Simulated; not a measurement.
A comparison from first-principles data. When a metal or semiconductor film converts to its nitride, the product takes more or less room than the layer it consumed. Under 1 the scale is porous; far over 2 it tends to buckle or spall.

AlN serves as the reference. A film 5 nm thick converts fully, free to grow only along its normal.

Methods, by column (unnamed code with an older set of its potentials): volume per atom: PBE, relaxed cell; the element's atomic volume: PBE, the element in its room-temperature structure; ΔH_f: PBE, 0 K, against the elements in the same set-up, no fitted corrections.

Spin–orbit coupling is left out unless named. ΔH_f counts from the lowest computed solid of each element, oxygen or nitrogen as a molecular crystal: Al (Fm-3m), Ga (Cmce), N (Pa-3), Si (Fd-3m), Zr (P6_3/mmc).

| crystal | V (Å³/atom) | atoms per host atom | V of the element (Å³/atom) | ΔH_f (eV/atom) |
|---|---|---|---|---|
| AlN (wurtzite), reference | 10.64 | 2.000 | 16.48 | −1.361 |
| GaN (wurtzite) | 11.76 | 2.000 | 20.32 | −0.434 |
| ZrN (rock salt) | 12.13 | 2.000 | 23.39 | −1.721 |
| β-Si3N4 | 10.63 | 2.333 | 20.46 | −1.051 |

Definitions used: volume per host atom = V × atoms per host atom; ratio = product volume per host atom/element's volume; thickness = start × ratio.

**Question.** Work out product volume per host atom, Pilling–Bedworth ratio and final thickness for β-Si3N4.

**Answer.** 
- product volume per host atom: 10.63 × 2.333 = 24.800 Å³
- Pilling–Bedworth ratio: 24.800/20.46 = 1.212
- final thickness: 5 × 1.212 = 6.1 nm

**Question.** Put the candidates in order of Pilling–Bedworth ratio, lowest first.

**Answer.** The same steps for every row:

```
crystal                    product volume per host atom (Å³)  Pilling–Bedworth ratio  final thickness (nm)
-------------------------  ---------------------------------  ----------------------  --------------------
AlN (wurtzite), reference                             21.280                   1.291                   6.5
GaN (wurtzite)                                        23.520                   1.157                   5.8
ZrN (rock salt)                                       24.260                   1.037                   5.2
β-Si3N4                                               24.800                   1.212                   6.1
```

Ranking by Pilling–Bedworth ratio, lowest first: ZrN (1.037 ± 0.066), GaN (1.157 ± 0.074) ≈ β-Si3N4 (1.212 ± 0.078) ≈ AlN (1.291 ± 0.083). The ± follows from allowances picked for this note (volume per atom 4 %, element's atomic volume 4 %, 3 % for the model), carried to first order and added in quadrature; ≈ joins neighbours closer than their two ± added in quadrature.

Under 1: none. From 1 to 2: AlN, GaN, ZrN, β-Si3N4. Over 2: none.

Grown layers are often amorphous and less dense than these crystals (thermal SiO2 exceeds the quartz figure). Phases over 50 meV/atom above the lowest one at hand were not drawn (by r²SCAN where it compared them, else by the largest value; a layered or molecular lowest phase counts only with a dispersion term); other phases could lie lower still. The rows are a sample and no shortlist: familiar crystals first, some related and some not, whatever their agreement with measurement; tables with many equal figures were not kept. Limits of the draw: ΔH_f under −0.1 eV/atom, no layered crystals; for ΔH_f, runs without a dispersion term, no Mn, and elements whose lowest cell is their usual one. As a rule kept out of such tables: 4f compounds, open-shell compounds run without a Hubbard term, cells found unstable in the tests at hand, cells close to a higher symmetry, and runs set to a pressure or over 12 % in volume from the crystal's fullest run.
